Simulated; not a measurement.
WO3 (space group P6/mmm)

```
CELL_PARAMETERS angstrom
      7.38144     0.00000     0.00000
     -3.69072     6.39252     0.00000
      0.00000     0.00000     3.79687
ATOMIC_POSITIONS crystal
  W  0.50000 0.50000 0.00000
  W  0.00000 0.50000 0.00000
  W  0.50000 0.00000 0.00000
  O  0.21422 0.42844 0.00000
  O  0.78578 0.57156 0.00000
  O  0.78578 0.21422 0.00000
  O  0.21422 0.78578 0.00000
  O  0.57156 0.78578 0.00000
  O  0.42844 0.21422 0.00000
  O  0.00000 0.50000 0.50000
  O  0.50000 0.00000 0.50000
  O  0.50000 0.50000 0.50000
```

The volume is varied about the relaxed value V₀ at fixed cell shape. The atoms relax within the cell's symmetry.

Method: r2SCAN (plane waves to 500 eV, PAW, scalar-relativistic). k mesh 4×4×7 (Γ-centred), Fermi-Dirac smearing 0.05 eV. The energy includes the smearing's −TS. With the shape held, the modulus is that of even scaling; a crystal free to change shape is softer. Spin-orbit coupling is left out, though W is heavy. This is one of several known forms of WO3; the measured ambient cells at hand have space group No. 2 or 14 or 129. WO3 is run without spin polarisation. WO3 was relaxed with its symmetry unable to fall. ΔE is measured from the relaxed starting cell.

| V (Å³/atom) | ΔE (meV/atom) |
|---|---|
| 13.437 | 106.3 |
| 13.736 | 65.9 |
| 14.034 | 35.9 |
| 14.333 | 15.5 |
| 14.631 | 3.8 |
| 14.930 | 0.0 |
| 15.229 | 3.5 |
| 15.527 | 13.7 |
| 15.826 | 30.0 |
| 16.124 | 51.8 |
| 16.423 | 78.7 |

Problem. What is the fitted pressure derivative B₀′?

Solution. 3.5.

Problem. What bulk modulus at fixed cell shape B₀ follows from a third-order Birch-Murnaghan fit?

Solution. 195 GPa. Check by three points about V = 14.930 Å³/atom, step 0.299: d²E/dV² ≈ (3.8 − 2·0.0 + 3.5) meV / 0.299² = 0.0819 eV/Å⁶, and V·d²E/dV² × 160.2 = 196 GPa.

(Under strain, the slope of the energy per volume gives the stress and its curvature an elastic modulus.)
